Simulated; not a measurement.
Mo₂N:
```cif
data_Mo8N4
_chemical_formula_sum 'Mo8 N4'
_space_group_name_H-M_alt 'I41/amd :1'
_space_group_IT_number 141
_space_group_name_Hall 'I 4bw 2bw -1bw'
_cell_length_a 4.19097
_cell_length_b 4.19097
_cell_length_c 7.90718
_cell_angle_alpha 90.000
_cell_angle_beta 90.000
_cell_angle_gamma 90.000
loop_
_atom_site_label
_atom_site_type_symbol
_atom_site_symmetry_multiplicity
_atom_site_Wyckoff_symbol
_atom_site_fract_x
_atom_site_fract_y
_atom_site_fract_z
_atom_site_occupancy
Mo1 Mo 8 e 0.00000 0.00000 0.23921 1
N1 N 4 b 0.00000 0.00000 0.50000 1
```
(The calculation used a cell of 6 atoms; values per cell refer to that cell.)

Relaxed with LDA.

Decompose the optical modes at the zone centre into irreducible representations, and say which are infrared and Raman allowed.

Point group 4/mmm: Γ_opt = A1g + A2u + 2B1g + B2u + 3Eg + 2Eu. Infrared: A2u, Eu. Raman: A1g, B1g, Eg.

Assign frequencies (DFPT, the unnamed program at the LDA level (PAW)).

B1g 24i, Eg 123, Eu 174, Eg 180, A1g 222, B2u 230, Eu 418, Eg 437, B1g 618, A2u 654 cm⁻¹.

Subscripts of B labels follow the axes of the standard setting.

Space group I4_1/amd (anti-anatase). The workflow started from a Materials Project entry (that database holds measured and hypothetical structures alike); the Crystallography Open Database files this formula in space group No. 141, but the cells were not matched. Whether it is the stable phase at ambient conditions was not checked. The LDA relaxation kept the symmetry of its start; phonons show weakly imaginary modes. The run is not spin-polarised. As this level gives no gap, phonon frequencies hold no LO–TO term and depend on the k-mesh and smearing (Fermi–Dirac, 0.1 eV here).

Potentials: the earlier of the program's two PAW sets. The files were generated under PBE; for other functionals the program regenerates the frozen cores, and for LDA and PBEsol the local potential too.
